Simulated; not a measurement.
Computed properties of WC₂

WC$_{2}$:
Space group P6₃/mmc (No. 194); a = b = 3.232 Å, c = 9.097 Å, α = β = 90.00°, γ = 120.00°

```
atom  site  symmetry       x       y       z
----  ----  --------  ------  ------  ------
W       2c      -6m2  0.3333  0.6667  0.2500
C       4f       3m.  0.6667  0.3333  0.1578
```

Space group P6_3/mmc (No. 194); conventional cell a = 3.2319 Å, b = 3.2319 Å, c = 9.0969 Å, α = 90.00°, β = 90.00°, γ = 120.00°.

Method: plane-wave PAW LDA. Structure relaxed to zero pressure with the same functional. Other levels are named where they apply.

Cell and energy:

| Property | Value |
|---|---|
| Volume per atom | 13.72 Å³ |
| Density | 8.39 g/cm³ |
| Formation energy from the elements (no fitted shifts) | 1.41 eV/atom |

Electronic structure:

| Item | Result |
|---|---|
| Electronic character | metallic (no gap) |
| Density of states at the Fermi level | 0.20 states/eV per atom (mean over ±0.08 eV) |

Mechanics:

| Property | Result |
|---|---|
| Bulk modulus (Birch–Murnaghan fit) | 21.0 GPa |
| Pressure derivative B′ | 12.0 |

Phonons:

| Property | Value |
|---|---|
| Highest zone-centre frequency | 20.75 THz |
| Zone-centre stability | unstable, softest mode 409i cm⁻¹ |

The start of the workflow was typed in or built on a structure type; neither database checked (COD, Materials Project) lists it. Whether it is the stable phase at ambient conditions was not checked. Symmetry was held in the LDA relaxation. The run is not spin-polarised. Its formation energy is positive at this level, so the cell may be metastable or incomplete. A crystal of weakly bound layers computed without a dispersion correction: the cell and the soft elastic constants depend strongly on that. As this level gives no gap, phonon frequencies hold no LO–TO term and depend on the k-mesh and smearing (Fermi–Dirac, 0.1 eV here). The references are the lowest solids computed at this level, not always the standard phases. Scalar-relativistic: spin–orbit coupling is off unless named, which matters more the heavier the elements.

Potentials: the earlier of the program's two PAW sets. The files were generated under PBE; for other functionals the program regenerates the frozen cores, and for LDA and PBEsol the local potential too.
